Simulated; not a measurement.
# Calculated 35Cl nuclear quadrupole resonance for FeTe₄WCl

Cell: a Materials Project structure (computed, not necessarily an observed phase), relaxed with PBE at fixed cell and then changed (all 8 O of one site replaced by Te, ions relaxed).

Space group P4/nmm:1 (No. 129); a = 6.7998, c = 5.5769 Å.

| site | Wyckoff | site symmetry | x | y | z |
| --- | --- | --- | --- | --- | --- |
| Fe | 2c | 4mm | 0.0000 | 0.5000 | 0.5510 |
| W | 2a | -4m2 | 0.0000 | 0.0000 | 0.0000 |
| Cl | 2c | 4mm | 0.0000 | 0.5000 | 0.9079 |
| Te | 8i | .m. | 0.2175 | 0.0000 | 0.6709 |

One atom of each set is listed.

The numbers come from a DFT calculation (PBE, plane waves and PAW, scalar-relativistic, collinear spin, 420 eV cutoff, Γ-centred 4×4×5 k-points, Fermi–Dirac smearing 0.02 eV). Start moments as typed (μB): 5 on each Fe, none on the rest. The program fits them to the shells of the files, so those used differ somewhat.

35Cl: I = 3/2, Q = -81.12 mb (year-2017 value). Static lattice, zero field.

Problem. At which frequencies do the 35Cl NQR lines lie?

Solution. For I = 3/2 there is one line, ν = (|C_Q|/2)(1 + η²/3)^½.

| site | atoms | V_zz (10²¹ V/m²) | C_Q (MHz) | η | line frequencies (MHz) |
| --- | --- | --- | --- | --- | --- |
| Cl | 2 | 2.35 | -4.61 | 0.00 | 2.30 |

Problem. And for ³⁷Cl (I = 3/2, Q = -63.93 mb) on Cl?

Solution. C_Q scales with Q to -3.63 MHz, with lines at 1.82 MHz.

An axis of threefold or higher order runs through Cl, so V_zz lies along it and η is zero.

The substituted crystal keeps its parent's cell, where the PBE pressure is 60 GPa, so with PBE the cell would grow if it were relaxed. The run finds no gap above 0.1 eV (a metal, or nearly one), so the gradients can move by 10 % or more with the k-mesh. Semilocal functionals can leave a metal where correlation in the d or f shell opens a gap in the real compound, and that would change the values at and beside Fe. The start moments die out, and the run ends without spin.

The relaxation (12 steps) took 6.6 min of wall time (26 min of CPU time) and 1.7 GiB at its peak, on 4 threads of Arm Neoverse V1 (aarch64; 8 cores open to the job, memory cap 8.0 GiB, no GPU), a shared host with a load of 0.3 a core.
